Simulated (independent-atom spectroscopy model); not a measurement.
## X-ray reflectivity of Ag / Si

Model calculation of the specular X-ray reflectivity by Parratt recursion with Névot-Croce roughness and Henke factors; no beam divergence or background; θ is the grazing angle of incidence, not 2θ. Photon energy 17479.3 eV; layers from the top.

| layer | density (g/cm³) | thickness (nm) | roughness of its top (nm) |
| --- | --- | --- | --- |
| Ag | 9.7 | 12.3 | 0.52 |
| Si | 2.33 | substrate | 0.17 |

(θ (°), log₁₀ R): (0.090, -0.01), (0.130, -0.03), (0.170, -0.08), (0.210, -0.39), (0.250, -2.35), (0.290, -1.42), (0.330, -1.63), (0.370, -2.90), (0.410, -2.54), (0.450, -2.26), (0.490, -2.68), (0.530, -5.36), (0.570, -3.09), (0.610, -2.93), (0.650, -3.40), (0.690, -5.24), (0.730, -3.62), (0.770, -3.48), (0.810, -3.92), (0.850, -4.99), (0.890, -4.09), (0.930, -3.95), (0.970, -4.32), (1.010, -4.99), (1.050, -4.51), (1.090, -4.37), (1.130, -4.65), (1.170, -5.09), (1.210, -4.86), (1.250, -4.74), (1.290, -4.94), (1.330, -5.23), (1.370, -5.15), (1.410, -5.07), (1.450, -5.21), (1.490, -5.40), (1.530, -5.40), (1.570, -5.37), (1.610, -5.46), (1.650, -5.60)

The reflectivity stays below one half from 0.21° on. Away from its ends the grid shows 9 minima deeper than 0.02 in log₁₀ R, and log₁₀ R is -5.6 at 1.65°.
